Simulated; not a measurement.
Notes on NaAg₂

```
Ag Na
1.0
     0.00000    4.00372    4.00372
     4.00372    0.00000    4.00372
     4.00372    4.00372    0.00000
Ag Na
4 2
Cartesian
  5.0047 5.0047 5.0047
  5.0047 3.0028 3.0028
  3.0028 3.0028 5.0047
  3.0028 5.0047 3.0028
  0.0000 0.0000 0.0000
  2.0019 2.0019 2.0019
```

Level: PBE, no spin polarisation; 420 eV; 7×7×7 Γ-centred mesh; fermi-dirac occupations (width 0.1 eV); the program, fixed geometry.

Give the Bader charges.

Bader charges in e: Na +0.77, Ag -0.38. In the mean Na gives up most and Ag takes most.

Is it stable against the elements?

-0.10 eV an atom against the elements' usual phases (free molecules for gases, crystals otherwise, with no correction for O₂ or N₂), so it is bound against them; other compounds may still compete. Relaxing would lower it.

What do density and ELF say about some of the short contacts?

Ag–Ag at 2.83 Å: least valence density 0.25 e/Å³ and ELF 0.19 there. Ag–Na at 3.32 Å: least valence density 0.05 e/Å³ and ELF 0.05 there. Na–Na at 3.47 Å: least valence density 0.03 e/Å³ and ELF 0.09 there, so no covalent bond. These are pseudo-fields; inside the PAW spheres they differ from the all-electron ones.

What happens at the Fermi level?

It is a metal, with about 1.7 states/eV a cell as the mean within 0.25 eV of the Fermi level.

Is the cell too large or too small?

The pressure is 0.2 GPa (compression positive), so with the atoms held at these fractions the cell is close to zero pressure.

Origin: a database entry at a rescaled volume.

It took 40 s on 1 thread of Arm Neoverse V1, on a shared host, peak memory 0.54 GiB, starting from a saved density. The time holds forces, stress, Bader, DOS, bands, ELF.
